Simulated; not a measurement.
Input:

Input:
```yaml
crystal:
  lattice:
    - [-1.8828904096, 1.8828904096, 2.6621532386]
    - [1.8828904096, -1.8828904096, 2.6621532386]
    - [1.8828904096, 1.8828904096, -2.6621532386]
  atoms:
    - { symbol: Na, position: [0.0, 0.0, 0.0] }
kpoints:
  mp_grid: { grid: [15, 15, 15] }
  band_path:
    path:
      - [[0.0, 0.0, 0.0], [0.0, 0.0, 0.5], [0.25, 0.25, 0.25], [0.0, 0.5, 0.0], [0.0, 0.0, 0.0], [0.5, 0.5, -0.5], [0.3750616039, 0.6249383961, -0.3750616039]]  # Γ-X-P-N-Γ-M-S
      - [[-0.3750616039, 0.3750616039, 0.3750616039], [0.0, 0.0, 0.0]]  # S_0-Γ
      - [[0.0, 0.0, 0.5], [-0.2501232078, 0.2501232078, 0.5]]  # X-R
      - [[0.5, 0.5, -0.2501232078], [0.5, 0.5, -0.5]]  # G-M
    npoints: 12
hamiltonian:
  xc: r2scan
  pseudopotentials: { kind: paw }
scf:
  n_extra_bands: 8
  convergence: { dr2_threshold: 0.0000000001 }
  occupations: { method: gaussian, width: 0.1 }
checkpoint: { write: metal.run }
output:
  forces: true
  stress: true
  eigenvalues: true
  cutoff_correction: 700 eV
  dos:
    e_range: [-15.0, 12.0]
    de: 0.05
    nscf_kmesh: { grid: [23, 23, 23] }
    projected: { site_lists: { cell: [Na] } }
```

Output (shortened):

```
Pseudopotential: Na, paw, valence charge 9
Functional definition: r2SCAN
Crystal: 1 atoms, lattice volume = 37.752 Å³
Basis set: ecut = 500 eV, 941 PW (Γ), exchange–correlation on 120×120×120 points (64 copies of the dense FFT grid, shifted against one another)
Bands: 13, of which v1, the nominal top of the filled ones, is band 5 counted from 1 (4 counted from 0)
Symmetry: 16 space group operations
Space group: I4/mmm (ITA 139), of the structure as read, at distance tolerance 3.4e-5 Å
k-points: 288 of 3375
SCF iter   1: F=—  HF=-1488.619201 eV  |F-HF|=—  |Δ(HF+E_count)|=         —  Δρ=7.12e-3  dr2=8.48e-3  dr2_τ=1.18e-4  ethr=1.77e-3  ⟨swp⟩=5.2  Hψ=21557  notcnv=0  defer=302
preconditioner: auto → none
SCF iter   2: F=—  HF=-1488.614108 eV  |F-HF|=—  |Δ(HF+E_count)|=   5.09e-3  Δρ=2.37e-3  dr2=1.11e-3  dr2_τ=3.06e-4  ethr=9.42e-5  ⟨swp⟩=2.4  Hψ=8664  notcnv=0  defer=946
SCF iter   3: F=—  HF=-1488.614352 eV  |F-HF|=—  |Δ(HF+E_count)|=   2.44e-4  Δρ=4.96e-4  dr2=4.67e-5  dr2_τ=1.24e-5  ethr=1.23e-5  ⟨swp⟩=2.0  Hψ=4094  notcnv=0  defer=946
SCF iter   4: F=—  HF=-1488.614424 eV  |F-HF|=—  |Δ(HF+E_count)|=   7.25e-5  Δρ=2.90e-5  dr2=1.48e-7  dr2_τ=5.06e-8  ethr=5.19e-7  ⟨swp⟩=2.6  Hψ=4085  notcnv=0  defer=946
SCF iter   5: F=—  HF=-1488.614425 eV  |F-HF|=—  |Δ(HF+E_count)|=   2.45e-7  Δρ=4.33e-6  dr2=3.33e-9  dr2_τ=6.47e-10  ethr=1.65e-9  ⟨swp⟩=2.0  Hψ=4102  notcnv=0  defer=946
SCF iter   6: F=-1488.614425 eV  HF=-1488.614425 eV  |F-HF|=6.34e-11  |Δ(HF+E_count)|=   7.03e-9  Δρ=3.13e-7  dr2=3.94e-11  dr2_τ=1.42e-12  ethr=1.11e-12  ⟨swp⟩=8.7  Hψ=18583  notcnv=0
SCF 1 converged in 6 iterations: F = -1488.614425 eV  dr2 = 3.94e-11
NSCF: frozen V_eff on 112 k-points
NSCF: frozen V_eff on 936 k-points
SCF converged after 6 iterations
Free energy (F): -1488.614425 eV
Harris-Foulkes:  -1488.614425 eV  (|F-HF|=6.34e-11)
Internal energy: -1488.611798 eV  (E = F + TS)
E sigma→0 (E₀):  -1488.613111 eV
Entropy (-TS):   -0.002626 eV (-2.626 meV/atom)
Estimated correction to a cutoff of 700 eV: -0.000482 eV
Fermi energy:    1.674421 eV
--- Per-component energies (eV) ---
  E_band       = -252.873885
  E_kinetic    = 120.108556
  E_local      = -1450.998169  (includes V_loc(G=0)·N_el)
  E_nonlocal   = 115.897279
  E_hartree    = 531.989640
  E_xc         = -35.720973
  E_vxc        = -53.761430  (∫ρ·V_xc dr)
  E_paw        = -267.752031  (= ΣΔE_a)
  E_vpaw       = -52.945367  (= ΣTr[D̂ρ^β])
  E_aug_tail   = -0.000001  (compensation charges beyond the density's cutoff)
  E_vtau       = 4.845943  (kinetic-family band-sum trace: ∫τ·v_τ [+ j·A + Jᵃ·Aᵃ] dr)
  E_ewald      = -502.109831
  E_core_change = -0.026267  (= ΣΔE_core)
  E_smearing   = -0.002626  (= −TS)
  E_closure    = 0.000000  (closes the sum)
  Σ components = -1488.614425   (vs F -1488.614425, Δ=0.00e0)
  [band-id]    e_kinetic+e_local+e_nonlocal+2·e_hartree+e_vxc+e_vpaw+e_augmentation_tail+e_vtau = -252.873909   (vs E_band -252.873885, Δ=-2.44e-5)
--- Forces (eV/Å), atoms counted from 1 ---
  atom   1  Na     0.00000000     0.00000000     0.00000000
  max |Σ_I F_I| component: 0.0 eV/Å
--- Stress (GPa, compression-positive) ---
        0.001269       0.000000       0.000000
        0.000000       0.001269       0.000000
        0.000000       0.000000       0.001838
  P = ⅓ Tr σ = 0.0015 GPa (0.015 kbar)
--- Band table (eV; the first three rows and the last of 288) ---
  k-point 0: bands = ["-53.8440", "-24.2384", "-24.2384", "-24.2384", "-1.7786", "13.5052", "13.5052", "13.5062", "14.6366", "15.3895", "15.3895", "15.3896", "18.2382"]
  k-point 1: bands = ["-53.8439", "-24.2399", "-24.2390", "-24.2390", "-1.6743", "12.5391", "12.8869", "12.8876", "14.8039", "15.8062", "16.1964", "16.1966", "17.1961"]
  k-point 2: bands = ["-53.8437", "-24.2439", "-24.2405", "-24.2405", "-1.3627", "11.3615", "11.9445", "11.9450", "13.4674", "15.4915", "17.5944", "17.7002", "17.7006"]
  k-point 287: bands = ["-53.8418", "-24.2698", "-24.2514", "-24.2506", "3.5605", "4.2535", "7.6694", "9.4097", "9.6974", "12.2269", "22.6832", "23.0724", "23.4284"]
```

Cost: about 40 core-seconds (a rough figure) on shared cores.

Space group Fm-3m (fcc (Cu type)). This is a known high-pressure phase of the composition, computed here at zero pressure and temperature. Symmetry was held in the r²SCAN relaxation; whether a distortion lowers the energy is not shown. Point labels and valley counts follow the cell and symmetry of the run, lower than the named group.

Potentials: the later of the program's two PAW sets.

The program is a plane-wave DFT code.
